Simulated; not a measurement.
## SmH3 and its competing phases

Computed with an electronic-structure code, DFT PBE, scalar-relativistic, plane waves, PAW, and for the lanthanide a 4f-in-core norm-conserving potential. All cells share a 690 eV cutoff and Γ-centred k meshes spaced about 0.3 Å⁻¹ or finer (0.25 for metals, 2π included). No spin polarisation.

Energies over the elements count from the elements' standard structures at the same level (H₂ as a molecule), with no fitted energy shifts.

All energies are static (0 K, no zero-point motion). With hydrogen, zero-point motion can shift formation energies by some tens of meV/atom.

The competitors are the elements and 2 reference phases of this chemical system (from databases or known types: SmH2, SmH3), relaxed at the same level; other known phases may be missing.

The candidate was reached from: random cell.

```
Sm H
1.0
     4.24277    0.00000    0.00000
     0.00000    4.24277    0.00000
     0.00000    0.00000    4.24277
Sm H
2 6
Direct
  0.00000 0.00000 0.00000
  0.50000 0.50000 0.50000
  0.25000 0.50000 0.00000
  0.75000 0.50000 0.00000
  0.00000 0.25000 0.50000
  0.00000 0.75000 0.50000
  0.50000 0.00000 0.25000
  0.50000 0.00000 0.75000
```

Question: Where does it stand against these competitors?

Answer: Not the lowest form: another structure of the same formula lies lower. Its formation energy is -0.531 eV/atom. The lowest competing phase at this composition is this:

| phase | space group | source | share of atoms | ΔE_f (eV/atom) |
| --- | --- | --- | --- | --- |
| SmH3 | P-3c1 (No. 165) | Materials Project | 1.0000 | -0.573 |

The candidate lies 42 meV/atom above this phase (41 meV/atom from unrounded values). The candidate matches no cell in the subsets of the Crystallography Open Database and the Materials Project at hand. That margin is within the range where metastable phases are often made. Phonons aren't part of this comparison. It has the A15 type.

The lanthanide is trivalent by construction, without f bands, f moments or other valences. The reference runs of the other elements, and any phases without the lanthanide, used 420 eV, which shifts energies against them by under 10 meV/atom. The lanthanide's reference is the lowest of its hcp, dhcp and fcc cells.
